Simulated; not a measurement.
NbRu:
```cif
data_NbRu
_chemical_formula_sum 'Nb1 Ru1'
_space_group_name_H-M_alt 'P4/mmm'
_space_group_IT_number 123
_space_group_name_Hall '-P 4 2'
_cell_length_a 3.05795
_cell_length_b 3.05795
_cell_length_c 3.41789
_cell_angle_alpha 90.000
_cell_angle_beta 90.000
_cell_angle_gamma 90.000
loop_
_atom_site_label
_atom_site_type_symbol
_atom_site_symmetry_multiplicity
_atom_site_Wyckoff_symbol
_atom_site_fract_x
_atom_site_fract_y
_atom_site_fract_z
_atom_site_occupancy
Nb1 Nb 1 a 0.00000 0.00000 0.00000 1
Ru1 Ru 1 d 0.50000 0.50000 0.50000 1
```

Relaxed with PBE.

### Question
Which orbitals make up the states near the Fermi level in PBE (plane waves, PAW)?

### Answer
Within 0.5 eV of the Fermi level: Nb 4d 52 %, Ru 4d 40 %. Projections are on Löwdin-orthogonalised atomic valence shells; empty p or d shells of many metals are not among them.

### Question
Tabulate the density of states.

### Answer
States/eV per cell of 2 atoms, in 0.25 eV bins, energy from the Fermi level.

| E (eV) | total | Ru 4d | Nb 4d | Nb 5s |
|---|---|---|---|---|
| -7.40 | 0.00 | 0.00 | 0.00 | 0.00 |
| -7.15 | 0.05 | 0.00 | 0.00 | 0.02 |
| -6.90 | 0.09 | 0.00 | 0.00 | 0.04 |
| -6.65 | 0.12 | 0.00 | 0.00 | 0.06 |
| -6.40 | 0.15 | 0.00 | 0.00 | 0.07 |
| -6.15 | 0.18 | 0.00 | 0.00 | 0.09 |
| -5.90 | 0.22 | 0.01 | 0.01 | 0.10 |
| -5.65 | 0.28 | 0.02 | 0.02 | 0.12 |
| -5.40 | 0.65 | 0.16 | 0.17 | 0.15 |
| -5.15 | 1.68 | 0.62 | 0.54 | 0.23 |
| -4.90 | 2.28 | 0.95 | 0.75 | 0.26 |
| -4.65 | 2.70 | 1.25 | 0.90 | 0.24 |
| -4.40 | 3.42 | 1.76 | 1.16 | 0.23 |
| -4.15 | 3.36 | 1.85 | 1.15 | 0.19 |
| -3.90 | 2.61 | 1.54 | 0.89 | 0.08 |
| -3.65 | 2.20 | 1.36 | 0.73 | 0.04 |
| -3.40 | 3.21 | 2.14 | 0.95 | 0.02 |
| -3.15 | 3.80 | 2.51 | 1.18 | 0.01 |
| -2.90 | 2.47 | 1.62 | 0.76 | 0.02 |
| -2.65 | 2.54 | 1.70 | 0.68 | 0.04 |
| -2.40 | 3.47 | 2.31 | 0.86 | 0.08 |
| -2.15 | 3.55 | 2.29 | 0.91 | 0.10 |
| -1.90 | 2.71 | 1.58 | 0.80 | 0.14 |
| -1.65 | 1.99 | 1.11 | 0.59 | 0.12 |
| -1.40 | 1.79 | 1.12 | 0.45 | 0.09 |
| -1.15 | 1.14 | 0.66 | 0.32 | 0.06 |
| -0.90 | 0.84 | 0.41 | 0.29 | 0.05 |
| -0.65 | 0.78 | 0.32 | 0.35 | 0.04 |
| -0.40 | 1.42 | 0.69 | 0.60 | 0.04 |
| -0.15 | 2.04 | 0.87 | 0.99 | 0.07 |
| 0.10 | 2.83 | 1.10 | 1.54 | 0.07 |
| 0.35 | 2.54 | 0.92 | 1.47 | 0.05 |
| 0.60 | 2.92 | 1.14 | 1.63 | 0.06 |
| 0.85 | 2.81 | 1.10 | 1.55 | 0.04 |
| 1.10 | 2.28 | 0.80 | 1.34 | 0.03 |
| 1.35 | 3.58 | 1.15 | 2.18 | 0.03 |
| 1.60 | 2.52 | 0.75 | 1.54 | 0.03 |
| 1.85 | 1.72 | 0.45 | 1.04 | 0.03 |
| 2.10 | 1.56 | 0.34 | 0.99 | 0.03 |
| 2.35 | 1.45 | 0.27 | 1.02 | 0.04 |
| 2.60 | 1.59 | 0.29 | 1.16 | 0.04 |
| 2.85 | 1.76 | 0.35 | 1.27 | 0.05 |
| 3.10 | 2.01 | 0.43 | 1.41 | 0.06 |
| 3.35 | 2.30 | 0.47 | 1.65 | 0.07 |
| 3.60 | 1.59 | 0.35 | 1.06 | 0.07 |
| 3.85 | 0.80 | 0.15 | 0.47 | 0.07 |
| 4.10 | 0.48 | 0.08 | 0.21 | 0.07 |
| 4.35 | 0.43 | 0.06 | 0.15 | 0.07 |
| 4.60 | 0.44 | 0.06 | 0.14 | 0.08 |
| 4.85 | 0.47 | 0.05 | 0.14 | 0.09 |

The first step of the workflow began from a Materials Project structure, measured or hypothetical; the Crystallography Open Database files this formula in space group No. 123, but the cells were not matched. Its standing as an ambient phase is unchecked. The cell was relaxed with PBE under the symmetry of its start; of distortions, only those at the zone centre were tested. The run is not spin-polarised. Spin–orbit coupling is left out wherever it is not named.

Potentials: the later of the program's two PAW sets.
